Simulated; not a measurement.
With DFT-PBE with PAW potentials, Li in the dhcp (α-La type) structure (P6_3/mmc) relaxes to a = 3.053 Å, c = 10.015 Å. Li on 2a has 12 nearest neighbours from 3.05 Å (cuboctahedral); Li on 2c has 12 nearest neighbours from 3.05 Å (anticuboctahedral).

Electronic character: metallic (no gap).

The bulk modulus is 13.9 GPa. The relaxed-ion elastic constants in GPa are C11 = 21.7, C12 = 13.3, C13 = 6.6, C33 = 28.5, C44 = 4.7. The elastic constants imply a Debye temperature near 377 K. The highest mode at Γ lies at 316 cm^-1.

A made-up cell: these elements were put on the sites of a structure type; the Crystallography Open Database files this formula in space group No. 194, but the cells were not matched. It is not the phase usual at ambient conditions (space group No. 229). Symmetry was held in the PBE relaxation; of distortions, only those at the zone centre were tested. As this level gives no gap, shear constants depend on the k-mesh and smearing (Fermi–Dirac, 0.1 eV here). As this level gives no gap, phonon frequencies hold no LO–TO term and depend on the k-mesh and smearing (Fermi–Dirac, 0.1 eV here). Axis ratios of metals converge slowly with the k-mesh, so a and c are less sure than the volume.

Potentials: the later of the program's two PAW sets.
